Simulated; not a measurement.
BaTiO3 (Amm2), relaxed with r²SCAN (plane waves, PAW): a = 3.9637 Å, b = 5.7161 Å, c = 5.7477 Å, α = β = γ = 90.00°.

```
Property                         Value
-------------------------------  -----
gap (eV)                          2.66
ΔH_f (eV/atom)                   -3.38
B₀ by P(V) fit (GPa)               111
electron conductivity mass (mₑ)   0.82
```

Q: The same phase is relaxed and computed with LDA in the same code. What are the cell and these values now?

A: a = 3.923 Å, b = 5.588 Å, c = 5.598 Å, α = β = γ = 90.00°.

- gap (eV): 2.03
- ΔH_f (eV/atom): -3.33
- B₀ by P(V) fit (GPa): 149
- electron conductivity mass (mₑ): 0.62

Not the usual ambient phase: BaTiO3, Amm2 (Ba on 2a, Ti on 2b, O on 4e, O on 2a). Unstable at this level: BaTiO3, Amm2 (Ba on 2a, Ti on 2b, O on 4e, O on 2a) with LDA. All cells were relaxed under the symmetry of their starts (and spin orders); stability against distortions was not tested throughout. Rows with no word on spin ran without spin polarisation. Scalar-relativistic: spin–orbit coupling is off unless named, which matters more the heavier the elements.

Potentials: the later of the program's two PAW sets.

The program is a plane-wave DFT code.

Formation energies count from the lowest solids of the elements computed at the same level, not from gases.
